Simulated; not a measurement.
B3HN3:
```yaml
crystal:
  lattice:
    - [3.77005, -2.17172, 0.00000]
    - [3.77005, 2.17172, 0.00000]
    - [0.00000, 0.00000, 6.82600]
  atoms:
    - { symbol: B, position: [0.30759, 0.69241, 0.52085] }
    - { symbol: N, position: [0.63972, 0.36028, 0.46756] }
    - { symbol: N, position: [0.36028, 0.63972, 0.96756] }
    - { symbol: B, position: [0.69241, 0.30759, 0.02085] }
    - { symbol: B, position: [0.97648, 0.36166, 0.48173] }
    - { symbol: N, position: [0.30538, 0.03163, 0.48730] }
    - { symbol: N, position: [0.03163, 0.30538, 0.98730] }
    - { symbol: B, position: [0.36166, 0.97648, 0.98173] }
    - { symbol: B, position: [0.63834, 0.02352, 0.48173] }
    - { symbol: N, position: [0.96837, 0.69462, 0.48730] }
    - { symbol: N, position: [0.69462, 0.96837, 0.98730] }
    - { symbol: B, position: [0.02352, 0.63834, 0.98173] }
    - { symbol: H, position: [0.36070, 0.63930, 0.72127] }
    - { symbol: H, position: [0.63930, 0.36070, 0.22127] }
```

Relaxed with r²SCAN+D4. Special points in fractions of this cell's reciprocal vectors: Γ (0.000, 0.000, 0.000); Y (0.500, 0.500, 0.000); F0 (0.333, 0.667, 0.000); Δ0 (-0.333, 0.333, 0.000); Z (0.000, 0.000, 0.500); B0 (-0.333, 0.333, 0.500); G0 (0.333, 0.667, 0.500); T (0.500, 0.500, 0.500); S (0.000, 0.500, 0.000); R (0.000, 0.500, 0.500).

Q: List the band energies nearest the Fermi level at these points for r²SCAN+D4 in a plane-wave PAW code.

A: Run without spin polarisation, which gives a metal; each B3HN3 layer has an odd number of electrons, and magnetic states, which could change these levels, were not tried. In eV from the Fermi level; about four levels below and three above (degenerate sets whole), none deeper than 8.9 eV; points with the same levels are listed once.

```json
[
 {"k": "Γ", "below": "-3.12 -1.88 -1.77 -1.20", "above": "0.48 3.19 3.54"},
 {"k": "Y", "below": "-4.45 -4.22 -2.81 -0.94", "above": "0.58 4.04 4.83"},
 {"k": "F0", "below": "-4.10 -3.69 -3.59 -1.68", "above": "1.72 5.16 5.25"},
 {"k": "Z", "below": "-1.78 -1.78 -0.65 -0.65", "above": "3.19 3.19 5.57 5.57"},
 {"k": "B0", "below": "-4.47 -4.47 -4.28 -4.28", "above": "0.46 0.46 5.29 5.29"},
 {"k": "T", "below": "-3.25 -3.25 -0.08 -0.08", "above": "4.18 4.18 6.42 6.42"},
 {"k": "S", "below": "-4.12 -3.94 -2.69 -1.93", "above": "1.50 3.45 5.24"},
 {"k": "R", "below": "-4.85 -4.85 -3.31 -3.31", "above": "0.11 0.11 4.28 4.28"}
]
```

Space group Cmc2_1. The start of the workflow was typed in or built on a structure type; neither database checked (COD, Materials Project) lists it. Whether it is the stable phase at ambient conditions was not checked. The r²SCAN+D4 relaxation kept the symmetry of its start; its stability against distortions is not shown here. The volume moved by -19 % from the start of the relaxation.

Potentials: the earlier of the program's two PAW sets.
